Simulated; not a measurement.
Unnamed-code input:

Unnamed-code input:
```yaml
crystal:
  lattice:
    - [0.0, 2.4951543516, 2.4951543516]
    - [2.4951543516, 0.0, 2.4951543516]
    - [2.4951543516, 2.4951543516, 0.0]
  atoms:
    - { symbol: Ce, position: [0.0, 0.0, 0.0] }
    - { symbol: N, position: [0.5, 0.5, 0.5] }
kpoints:
  mp_grid: { grid: [14, 14, 14] }
basis: { xc_grid: 2 }
hamiltonian:
  xc: pbesol
  pseudopotentials: { kind: paw }
scf:
  occupations: { method: gaussian, width: 0.05 }
relax:
  f_tol: 0.002
  max_steps: 60
  cell: { stress_tol: 0.015 }
output: { eigenvalues: true }
```

Output (shortened):

```
Relaxation: its limit of steps is 60 (relax.max_steps)
Pseudopotentials: kind: paw
Pseudopotential: Ce, paw, valence charge 12
Pseudopotential: N, paw, valence charge 5
Functional definition: PBEsol
Crystal: 2 atoms, lattice volume = 31.069 Å³
Basis set: ecut = 420 eV, 609 PW (Γ), exchange–correlation on 48×48×48 points (8 copies of the dense FFT grid, shifted against one another)
Bands: 19, of which v1, the nominal top of the filled ones, is band 9 counted from 1 (8 counted from 0)
Symmetry: 48 space group operations
Space group: Fm-3m (ITA 225), of the structure as read, at distance tolerance 3.1e-5 Å
k-points: 104 of 2744
PAW frozen core: Ce, regenerated for the run's functional, and the local potential with it
PAW frozen core: N, regenerated for the run's functional, and the local potential with it
Initial wavefunctions: pseudopotential atomic-orbital guess
Eigensolver: davidson
Functional: x = pbesol(κ = 0.804, μ = 0.12345679012345678), c = pbesol(β = 0.046)
all-band conjugate gradients solve this SCF's bands
SCF 1 converged in 6 iterations: F = -6866.428653 eV  dr2 = 1.11e-9
relax step   1: F+E_penalty+E_count = -6866.42865306 eV  Δ(F+E_penalty+E_count) = +0.000e0 eV  max|allowed force component| = 0.0 eV/Å  Δτ_max = 0.0000 Å  P = -0.114 GPa  Ω = 31.069 Å³  (6 SCF iters, dr2 threshold 1.00e-7 eV, accepted)
density extrapolation: transplant  |δρ|_rms = 4.105e-2 e/Å³  SAD shift = 1.301e-3 e/Å³
Crystal: 2 atoms, lattice volume = 31.013 Å³
Initial density: handed on by an earlier stage of this run
Initial wavefunctions: those handed on with the density
SCF 2 converged in 6 iterations: F = -6866.428738 eV  dr2 = 6.53e-12
relax step   2: F+E_penalty+E_count = -6866.42873831 eV  Δ(F+E_penalty+E_count) = -8.526e-5 eV  max|allowed force component| = 0.0 eV/Å  Δτ_max = 0.0000 Å  P = +0.192 GPa  Ω = 31.013 Å³  energy of the carried Pulay correction = +9.867e-5 eV  (6 SCF iters, dr2 …
density extrapolation: transplant  |δρ|_rms = 4.112e-2 e/Å³  SAD shift = 8.159e-4 e/Å³
Crystal: 2 atoms, lattice volume = 31.048 Å³
SCF 3 converged in 7 iterations: F = -6866.428697 eV  dr2 = 4.23e-14
relax step   3: F+E_penalty+E_count = -6866.42869722 eV  Δ(F+E_penalty+E_count) = -4.416e-5 eV  max|allowed force component| = 0.0 eV/Å  Δτ_max = 0.0000 Å  P =  0.000 GPa  Ω = 31.048 Å³  energy of the carried Pulay correction = +3.681e-5 eV  (7 SCF iters, accepted)
Crystal: 2 atoms, lattice volume = 31.048 Å³
Initial wavefunctions: pseudopotential atomic-orbital guess (no wavefunctions were taken with the density)
SCF 4 converged in 8 iterations: F = -6866.428671 eV  dr2 = 0.0
relax step   4: F+E_penalty+E_count = -6866.42867145 eV  Δ(F+E_penalty+E_count) = +2.577e-5 eV  max|allowed force component| = 0.0 eV/Å  Δτ_max = 0.0000 Å  P = -0.002 GPa  Ω = 31.048 Å³  stress off target by 1.89e-3 GPa  SCF on the basis re-selected at this …
SCF converged after 8 iterations
Stability not checked: this state was not tested for a lower state beside it, because too few of the mixer's solves of this state at the end of the SCF gave a …
Free energy (F): -6866.428671 eV
Harris-Foulkes:  -6866.428671 eV  (|F-HF|=9.09e-13)
Internal energy: -6866.425707 eV  (E = F + TS)
E sigma→0 (E₀):  -6866.427189 eV
Entropy (-TS):   -0.002964 eV (-1.482 meV/atom)
Fermi energy:    15.527697 eV
--- Per-component energies (eV) ---
  E_band       = 52.559007
  E_kinetic    = 512.149873
  E_local      = -400.319877  (includes V_loc(G=0)·N_el)
  E_nonlocal   = -8.757288
  E_hartree    = 130.111679
  E_xc         = -287.339507
  E_vxc        = -330.932325  (∫ρ·V_xc dr)
  E_paw        = -5505.656823  (= ΣΔE_a)
  E_vpaw       = 20.195176  (= ΣTr[D̂ρ^β])
  E_aug_tail   = 0.000090  (compensation charges beyond the density's cutoff)
  E_ewald      = -1306.868249
  E_core_change = 0.254394  (= ΣΔE_core)
  E_smearing   = -0.002964  (= −TS)
  E_closure    = 0.000000  (closes the sum)
  Σ components = -6866.428671   (vs F -6866.428671, Δ=0.00e0)
--- Forces (eV/Å), atoms counted from 1 ---
  atom   1  Ce     0.00000000     0.00000000     0.00000000
  atom   2  N      0.00000000     0.00000000     0.00000000
  max |Σ_I F_I| component: 0.0 eV/Å
--- Stress (GPa, compression-positive) ---
       -0.001891       0.000000       0.000000
        0.000000      -0.001891       0.000000
        0.000000       0.000000      -0.001891
  P = ⅓ Tr σ = -0.0019 GPa (-0.019 kbar)
  The stress holds the Pulay correction. Without it, at fixed plane waves, as pw.x and ABINIT print it: P = -0.2867 GPa
  The stress includes an estimate of the error left by incomplete SCF convergence (largest component 0.0000 GPa).
--- Band table (eV; the first three rows and the last of 104) ---
  k-point 0: bands = ["-18.7701", "-0.5471", "-0.5471", "-0.5471", "2.2688", "13.4521", "13.4521", "13.4521", "15.6041", "16.4702", "16.4702", "16.4702", "17.3504", "17.3504", "17.3504", "17.5632", "17.5632", "17.5632", "19.4111"]
  k-point 1: bands = ["-18.7537", "-0.7945", "-0.5557", "-0.5557", "2.4947", "13.3023", "13.3616", "13.3616", "15.5688", "16.3951", "16.3951", "16.4711", "17.0315", "17.2290", "17.2290", "17.6920", "17.6920", "17.8880", "19.7053"]
  k-point 2: bands = ["-18.7072", "-1.3540", "-0.5796", "-0.5796", "2.9925", "12.8969", "13.1149", "13.1149", "15.5056", "16.2613", "16.2613", "16.4735", "16.7364", "16.9152", "16.9152", "18.1611", "18.1611", "18.2771", "20.4303"]
  k-point 103: bands = ["-18.3105", "-2.0868", "-1.8496", "-1.8256", "3.1152", "12.2226", "13.9613", "14.2135", "15.5774", "15.8648", "16.1340", "16.1574", "16.3099", "16.3312", "16.5406", "18.3951", "19.5928", "22.3329", "23.5960"]
  band table: 19 of 19 bands, residual norms ≤ 1.0e-3 eV
--- Relaxed structure (3 steps of the walk, 2 accepted, 1 SCFs on fresh bases) ---
  F+E_penalty+E_count = -6866.42867145 eV   max|allowed force component| = 0.0 eV/Å   (the final SCF, on the basis selected at the relaxed cell)
to start a new deck from the relaxed geometry:
  cell:  # Å, volume = 31.0480 Å³
    - [0.0, 2.4946006842229185, 2.4946006842229185]
    - [2.4946006842229185, 0.0, 2.4946006842229185]
    - [2.4946006842229185, 2.4946006842229185, 0.0]
  atoms:
    - { symbol: Ce, position: [9.563513903018264e-48, -8.53517907473673e-48, -9.746328983601647e-48] }
    - { symbol: N, position: [0.5000000000000001, 0.5000000000000001, 0.5000000000000001] }
```

Cost: very roughly 12 core-seconds on shared cores.

The first step of the workflow began from a Materials Project structure, measured or hypothetical; the Crystallography Open Database files this formula in space group No. 225, but the cells were not matched. Whether it is the stable phase at ambient conditions was not checked. The cell was relaxed with PBEsol under the symmetry of its start; whether a distortion lowers the energy is not shown. The run is not spin-polarised. The 4f shell is in the valence. No Hubbard U is applied. Spin–orbit coupling is left out wherever it is not named.

Potentials: the later of the program's two PAW sets.

The unnamed code is a plane-wave DFT program.
